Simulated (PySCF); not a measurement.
# What different calculations give for CaF (SMILES [F][Ca], multiplicity 2)

**Molecular properties.** Dipole moment: 3.16 D (CAM-B3LYP/def2-TZVPD, PySCF) [1]. Dipole moment: 3.59 D (M06-2X/def2-TZVPD, PySCF) [1]. Dipole moment: 2.86 D (PBE/def2-TZVPD, PySCF) [1]. Dipole moment: 2.51 D (ωB97X/def2-TZVPD, PySCF) [1]. Mean static polarisability: 129 bohr³ (CAM-B3LYP/def2-TZVPD, PySCF) [1]. Mean static polarisability: 101 bohr³ (M06-2X/def2-TZVPD, PySCF) [1]. Mean static polarisability: 140 bohr³ (PBE/def2-TZVPD, PySCF) [1]. Mean static polarisability: 156 bohr³ (ωB97X/def2-TZVPD, PySCF) [1].

[1] gas phase, geometry PBE0-D3(BJ)/def2-TZVPD.

Read each number with its level of theory.
